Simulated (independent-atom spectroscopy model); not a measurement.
Angle-resolved photoemission from 0.76 nm NiO on InP

Simulated: angle-resolved photoelectron peak ratio of a uniform film on a substrate, with effective attenuation lengths from TPP-2M inelastic mean free paths (nominal band gaps) corrected for elastic scattering by the single-scattering albedo, Dirac-Hartree-Slater cross sections, magic-angle geometry in the dipole approximation. Angles are from the surface normal. Film NiO (6.48 g/cm³) on InP (4.81 g/cm³), photon energy 1253.6 eV, peaks Ni 2p3/2 (film) and In 3d5/2 (substrate).

Attenuation lengths: 0.714 nm for the film peak in the film, 1.26 nm for the substrate peak in the film and 1.61 nm in the substrate.

The ratio is R = R∞·[1 − exp(−d/(L_f cos θ))]/exp(−d/(L_s cos θ)), with L_f and L_s the first two lengths and R∞ = 1.222 the ratio of the bulk signals, which holds the third.

```tsv
emission angle (°)	film/substrate ratio
0	1.46
10	1.49
20	1.57
30	1.73
40	2.01
45	2.23
50	2.52
55	2.95
```
